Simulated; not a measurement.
BeTe (zinc blende, F-43m), LDA in a plane-wave PAW code, all energies at zero smearing, with the estimated change up to a 700 eV cutoff added, with one set of potentials and settings (totals compare only within such a set). Cell of 2 atoms (1 Be, 1 Te): -6916.227 eV.

| element | reference phase | E (eV/atom) |
|---|---|---|
| Be | P6_3/mmc, 2 atoms in the cell | -88.2331 |
| Te | P3_121, 3 atoms in the cell | -6827.2741 |

Formation energy per atom, worked out: (-6916.227 − 1×(-88.2331) − 1×(-6827.2741))/2 = -0.360 eV/atom (-35 kJ per mol of atoms), at 0 K, without zero-point energy or fitted corrections.

Symmetry was held in the LDA relaxation. The references are the lowest solids computed at this level, not always the standard phases. Spin–orbit coupling is left out wherever it is not named.

Potentials: the earlier of the program's two PAW sets. The files were generated under PBE; for other functionals the program regenerates the frozen cores, and for LDA and PBEsol the local potential too.
